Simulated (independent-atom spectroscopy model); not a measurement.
X-ray reflectivity of Pt / SiO₂ / In₂O₃ / SrTiO₃

Model calculation of the specular X-ray reflectivity by Parratt recursion with Névot-Croce roughness and Henke factors; no beam divergence or background; θ is the grazing angle of incidence, not 2θ. Photon energy 8047.8 eV; layers from the top.

```
 layer  density (g/cm³)  thickness (nm)  roughness of its top (nm)
    Pt            18.48            22.1                       0.59
  SiO₂             2.07            1.74                       0.55
 In₂O₃             6.99            3.53                        0.4
SrTiO₃             5.12       substrate                       0.12
```

(θ (°), log₁₀ R): (0.090, -0.01), (0.130, -0.02), (0.170, -0.03), (0.210, -0.04), (0.250, -0.05), (0.290, -0.06), (0.330, -0.07), (0.370, -0.08), (0.410, -0.10), (0.450, -0.13), (0.490, -0.18), (0.530, -0.30), (0.570, -0.69), (0.610, -0.81), (0.650, -1.13), (0.690, -1.61), (0.730, -1.26), (0.770, -1.47), (0.810, -2.43), (0.850, -1.84), (0.890, -1.64), (0.930, -2.03), (0.970, -3.36), (1.010, -2.21), (1.050, -2.02), (1.090, -2.36), (1.130, -3.72), (1.170, -2.78), (1.210, -2.44), (1.250, -2.59), (1.290, -3.31), (1.330, -3.80), (1.370, -2.94), (1.410, -2.83), (1.450, -3.14), (1.490, -4.48), (1.530, -3.64), (1.570, -3.15), (1.610, -3.20), (1.650, -3.79), (1.690, -4.85), (1.730, -3.61), (1.770, -3.45), (1.810, -3.76), (1.850, -5.07), (1.890, -4.33), (1.930, -3.90), (1.970, -4.02), (2.010, -4.70), (2.050, -5.52)

The reflectivity stays below one half from 0.53° on. Away from its ends the grid shows 8 minima deeper than 0.02 in log₁₀ R, and log₁₀ R is -5.5 at 2.05°.
